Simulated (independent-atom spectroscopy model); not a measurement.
**X-ray reflectivity of NbN / SiC**

Model calculation of the specular X-ray reflectivity by Parratt recursion with Névot-Croce roughness and Henke factors; no beam divergence or background; θ is the grazing angle of incidence, not 2θ. Photon energy 10000 eV; layers from the top.

| layer | density (g/cm³) | thickness (nm) | roughness of its top (nm) |
| --- | --- | --- | --- |
| NbN | 8.05 | 13.2 | 0.24 |
| SiC | 3.21 | substrate | 0.5 |

(θ (°), log₁₀ R): (0.100, -0.01), (0.150, -0.02), (0.200, -0.03), (0.250, -0.06), (0.300, -0.16), (0.350, -0.55), (0.400, -1.75), (0.450, -1.60), (0.500, -1.49), (0.550, -1.81), (0.600, -2.58), (0.650, -2.69), (0.700, -2.33), (0.750, -2.35), (0.800, -2.70), (0.850, -3.35), (0.900, -3.26), (0.950, -2.95), (1.000, -2.96), (1.050, -3.24), (1.100, -3.76), (1.150, -3.78), (1.200, -3.49), (1.250, -3.44), (1.300, -3.65), (1.350, -4.05), (1.400, -4.21), (1.450, -3.96), (1.500, -3.87), (1.550, -4.00), (1.600, -4.30), (1.650, -4.53), (1.700, -4.39), (1.750, -4.27), (1.800, -4.33), (1.850, -4.55), (1.900, -4.78), (1.950, -4.75), (2.000, -4.65), (2.050, -4.66), (2.100, -4.81), (2.150, -5.00), (2.200, -5.06), (2.250, -4.99), (2.300, -4.98), (2.350, -5.07), (2.400, -5.23), (2.450, -5.32), (2.500, -5.31), (2.550, -5.29)

The reflectivity stays below one half from 0.35° on. Away from its ends the grid shows 9 minima deeper than 0.02 in log₁₀ R, and log₁₀ R is -5.3 at 2.55°.
